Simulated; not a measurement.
SiRu (P2_13) was relaxed and computed twice (plane waves, PAW), once with LDA and once with PBEsol.

```tsv
	run 1	run 2
cell	a = b = c = 4.6638 Å, α = β = γ = 90.00°	a = b = c = 4.6896 Å, α = β = γ = 90.00°
gap (eV)	0.22	0.22
ΔH_f (eV/atom)	-0.70	-0.71
B₀ by P(V) fit (GPa)	237	230
electron conductivity mass (mₑ)	0.88	0.91
```

Q: Which run used which functional?

A: Run 1 is LDA, run 2 is PBEsol.

All cells were relaxed under the symmetry of their starts (and spin orders); stability against distortions was not tested throughout. Rows with no word on spin ran without spin polarisation. Scalar-relativistic: spin–orbit coupling is off unless named, which matters more the heavier the elements.

Potentials: the later of the program's two PAW sets.

The program is a plane-wave DFT code.

Formation energies count from the lowest solids of the elements computed at the same level, not from gases.
